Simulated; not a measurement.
## Replacing Se in AcSe

Level of theory: DFT, PBEsol, scalar-relativistic, spin polarisation where moments were expected; plane waves to 600 eV with PAW datasets, Gaussian smearing of 0.05 eV.

AcSe was relaxed to zero pressure in the zincblende structure, built from a prototype.

The structure is cubic, space group F-43m (No. 216). Conventional cell: a = 6.927 Å, b = 6.927 Å, c = 6.927 Å, α = 90.00°, β = 90.00°, γ = 90.00°. Around Ac (site symmetry -43m) lie 4 Se at 3.00 Å. Se (site symmetry -43m) has 4 Ac at 3.00 Å as nearest neighbours. Neighbours are those within 15 % of a site's shortest distance, so a longer bond may be listed from one end only.

Results for AcSe: a (Å) 6.927, V (Å³/atom) 41.55, shortest unlike bond (Å) 3.00, gap (eV) metal, B0 (GPa) 43, E_f (eV/atom) -1.33.

Q: All Se was replaced by another element and the cell relaxed again in the same space group, with a (Å) 6.961, V (Å³/atom) 42.16, shortest unlike bond (Å) 3.01, gap (eV) 0.99, B0 (GPa) 41, E_f (eV/atom) -0.93. Which element went in: P, As, Sb, Te?

A: As, giving AcAs. The others give volumes of 39.07 (P), 51.16 (Sb), 50.07 (Te) Å³/atom.

The volume changes by +1.5 %, or +0.5 % in mean length, and the shortest unlike bond by 0.01 Å. The bulk modulus goes from 42.8 to 41.0 GPa. The formation energy moves by 0.40 eV/atom, so AcSe is the more strongly bound against its own elements.

Whether AcSe and AcAs form in this structure isn't claimed. The heavy elements are treated without spin–orbit coupling. All functionals run on datasets generated with PBE. The gaps are differences of one-electron levels. Semilocal functionals put them too low, often by a third to a half, so a small gap or a slight overlap here can be a sizeable gap in the solid. E_f is the formation energy from the elements run alike, at 0 K, without zero-point energy or dispersion between the molecules, chains or layers of the solid elements; it is good to about 0.01 eV/atom as a calculation.

All runs used the PAW datasets of the set soft_2.

Time and hardware: 13 of the runs behind this (PBEsol single point; inputs of 2 atoms) took 3 to 18 s of wall time each (median 4.1 s), on 4 threads of AMD EPYC 9R45 (Zen 5) or Intel Xeon Platinum 8559C (Emerald Rapids), where recorded. Some hosts were shared, so the times are rough. The program was a development build.
